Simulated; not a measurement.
Consider the following.

TeO2:
Space group P4₁2₁2 (No. 92); a = 4.8447 Å, b = 4.8447 Å, c = 7.7033 Å, α = 90.00°, β = 90.00°, γ = 90.00°

```tsv
atom	site	symmetry	x	y	z
Te	4a	..2	0.0299	0.0299	0.0000
O	8b	1	0.1389	0.2620	0.1840
```

This is the r²SCAN-relaxed structure.

Q: All from the unnamed program at the r²SCAN level (PAW), unless another level is named. Predict the Bader charges.

A: Te +2.47, O -1.24 e.

Space group P4_12_12. The first step of the workflow began from a Materials Project structure, measured or hypothetical; the Crystallography Open Database files this formula in space group No. 92, but the cells were not matched. Whether it is the stable phase at ambient conditions was not checked. The cell was relaxed with r²SCAN under the symmetry of its start; whether a distortion lowers the energy is not shown. Spin–orbit coupling is left out wherever it is not named.

Potentials: the later of the program's two PAW sets.
